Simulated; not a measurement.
With DFT-PBEsol with PAW potentials, HfGeO$_{3}$ in the tetragonal phase (P4mm; Hf on 1b, Ge on 1a, O on 2c, O on 1b) relaxes to a = 3.996 Å, c = 4.248 Å. Against the elements it lies at -2.29 eV/atom, with no fitted shifts.

It is gapped at this level: 1.39 eV (indirect). The valence maximum lies at X and the conduction minimum at Z. Electrons at the band edge weigh 0.47, 0.58, 0.58 mₑ (principal values). The hole mass is 0.44, 0.81, 1.6 mₑ (principal values).

Perturbation theory gives ε∞ = 6.29 (xx = yy), 5.39 (zz). Born charges, averaged over the three diagonal components, are Hf +5.12, Ge +3.55, O -2.94 to -2.79 e (by site). The tensors are anisotropic: Ge has +4.37 (xx = yy) and +1.92 (zz).

The start of the workflow was typed in or built on a structure type; neither database checked (COD, Materials Project) lists it. Its standing as an ambient phase is unchecked. The cell was relaxed with PBEsol under the symmetry of its start; whether a distortion lowers the energy is not shown. The run is not spin-polarised. The references are the lowest solids computed at this level, not always the standard phases (solids in place of the gases). Spin–orbit coupling is left out wherever it is not named.

Potentials: the earlier of the program's two PAW sets. The files were generated under PBE; for other functionals the program regenerates the frozen cores, and for LDA and PBEsol the local potential too.
